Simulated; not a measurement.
Mn on a La site in LaHg2, calculated

Level of theory: PBEsol, collinear spin, scalar-relativistic; plane waves to 420 eV (PAW set soft_2), k-mesh 3×3×2 shifted by half a step.

The relaxed host crystal (no gap at this level of theory):

```
CELL_PARAMETERS angstrom
4.98906 0.00000 0.00000
-2.49453 4.32065 0.00000
0.00000 0.00000 3.51122
ATOMIC_POSITIONS crystal
La 0.00000 0.00000 0.00000
Hg 0.33333 0.66667 0.50000
Hg 0.66667 0.33333 0.50000
```

Supercell of 27 atoms, rows of the matrix [[1,-1,0],[-2,-1,0],[0,0,-3]] times the cell vectors; Mn on a La site at (0.000, 0.000, 0.000) in fractions of the cell above. Atoms are relaxed at the host's cell. The cell loses 1 of its 9 La, so this is a heavily doped crystal.

Distances from the Mn atom (Å), by shell of the perfect crystal:

```csv
shell,perfect crystal,"relaxed, charge 0"
12 Hg,3.37,3.31
2 La,3.51,3.43
```

```tsv
charge	moment of the cell (μB)	moment on Mn (μB)	gap of the cell on the mesh (eV)
0	2.12	4.37	0.00
```

Formation energy of the neutral defect: 3.17 eV, taking atoms from and to the elements' standard states (no corrections for gases), so it belongs to those chemical potentials alone.

Relaxed cell at charge 0:

```
LaHg2 Mn_La charge 0
1.0
     7.4836   -4.3206    0.0000
    -7.4836   -4.3206    0.0000
     0.0000    0.0000  -10.5337
Mn La Hg
1 8 18
Direct
  0.0000 0.0000 0.6667
  0.0000 0.0000 0.3414
  0.0000 0.0000 0.9919
  0.3333 0.6667 0.6667
  0.3333 0.6667 0.3359
  0.3333 0.6667 0.9974
  0.6667 0.3333 0.6667
  0.6667 0.3333 0.3359
  0.6667 0.3333 0.9974
  0.0000 0.3290 0.5057
  0.0000 0.3325 0.1667
  0.0000 0.3290 0.8276
  0.3290 0.0000 0.5057
  0.3325 0.0000 0.1667
  0.3290 0.0000 0.8276
  0.6710 0.6710 0.5057
  0.6675 0.6675 0.1667
  0.6710 0.6710 0.8276
  0.3290 0.3290 0.5057
  0.3325 0.3325 0.1667
  0.3290 0.3290 0.8276
  0.6710 0.0000 0.5057
  0.6675 0.0000 0.1667
  0.6710 0.0000 0.8276
  0.0000 0.6710 0.5057
  0.0000 0.6675 0.1667
  0.0000 0.6710 0.8276
```

Caveats: small supercell, so energies and levels can be off by tenths of an eV; the atoms kept the symmetry of the start, so a distorted state could lie lower; the structure is a trial one, which the measured volume doesn't suit well.

Wall-clock times, where recorded: PBEsol cell relaxation (2 runs, 3 atoms), 8.7 to 8.8 s each; PBEsol single point (27 atoms), 11 s; PBEsol relaxation (27 atoms), 95 s. They ran on 8 threads of Arm Neoverse V1. Launch command: `dft run input.yaml --threads 8 --pin off --max-ram 14336MiB --backend cpu --events-out ev --progress --plain --runs-dir out`. The times give a sense of scale, and aren't a controlled comparison. The machines were shared, so the times are rough. The program was a development build.
